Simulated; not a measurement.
# Computed scan of one atom of the cell: IrO2 (rutile)

IrO2 (rutile)

```
CELL_PARAMETERS angstrom
      4.52931     0.00000     0.00000
      0.00000     4.52931     0.00000
      0.00000     0.00000     3.17991
ATOMIC_POSITIONS crystal
  Ir 0.00000 0.00000 0.00000
  Ir 0.50000 0.50000 0.50000
  O  0.30844 0.30844 0.00000
  O  0.80844 0.19156 0.50000
  O  0.19156 0.80844 0.50000
  O  0.69156 0.69156 0.00000
```

In this cell atom 1 (Ir, nearest neighbour O at 1.976 Å; its periodic images, 3.2 Å or more away, move with it) is moved by s along Cartesian [110], unit vector (0.707, 0.707, 0.000); all other atoms and the cell stay fixed.

These are PBE (plane waves to 420 eV, PAW, scalar-relativistic) values and carry that method's errors. k mesh 8×8×12 (Γ-centred), Fermi-Dirac smearing 0.05 eV. E stands for the smeared free energy. Stress and pressure are positive under compression. Left out: 4 of 11 points, with atoms too close for the PAW data. With partly filled bands, energies and forces of such displacements shift with the k mesh and the smearing. F∥ is the force on the atom along that direction. IrO2 is run without spin polarisation and with no Hubbard U. IrO2 was relaxed with its symmetry unable to fall. Spin-orbit coupling is left out, though Ir is heavy. The PAW data are the program's earlier set. The zero of ΔE is the undisplaced structure.

```json
[
 {"s (Å)": "-0.354", "ΔE (eV/cell)": "2.504", "P (GPa)": "18.5", "F∥ (eV/Å)": "17.238"},
 {"s (Å)": "-0.236", "ΔE (eV/cell)": "0.982", "P (GPa)": "7.8", "F∥ (eV/Å)": "9.172"},
 {"s (Å)": "-0.118", "ΔE (eV/cell)": "0.227", "P (GPa)": "1.9", "F∥ (eV/Å)": "3.955"},
 {"s (Å)": "0.000", "ΔE (eV/cell)": "0.000", "P (GPa)": "0.0", "F∥ (eV/Å)": "0.000"},
 {"s (Å)": "0.118", "ΔE (eV/cell)": "0.227", "P (GPa)": "1.9", "F∥ (eV/Å)": "-3.955"},
 {"s (Å)": "0.236", "ΔE (eV/cell)": "0.982", "P (GPa)": "7.8", "F∥ (eV/Å)": "-9.172"},
 {"s (Å)": "0.354", "ΔE (eV/cell)": "2.504", "P (GPa)": "18.5", "F∥ (eV/Å)": "-17.238"}
]
```

Summary:

```
Property                                                                                                                                               Result
--------------------------------------------------------  ---------------------------------------------------------------------------------------------------
Energy at s = 0.354 Å                                                                                                                           2504 meV/cell
Force along the line at s = -0.354 Å                                                                                                                17.2 eV/Å
Symmetry of the curve                                                                                                           even: the same for both signs
Shape of the curve                                                                             a single well with its minimum at or next to zero displacement
Force constant k = d²E/ds² at s = 0 (finite differences)                                                                                           31.7 eV/Å²
Harmonic estimate at the end of the scan                  ½ks² = 1989 meV/cell against the computed 2504 meV/cell, so the well is stiffer than harmonic there
```

(A displaced cell: forces are minus the slopes of the energy, force constants its curvatures, and phonons follow from these.)
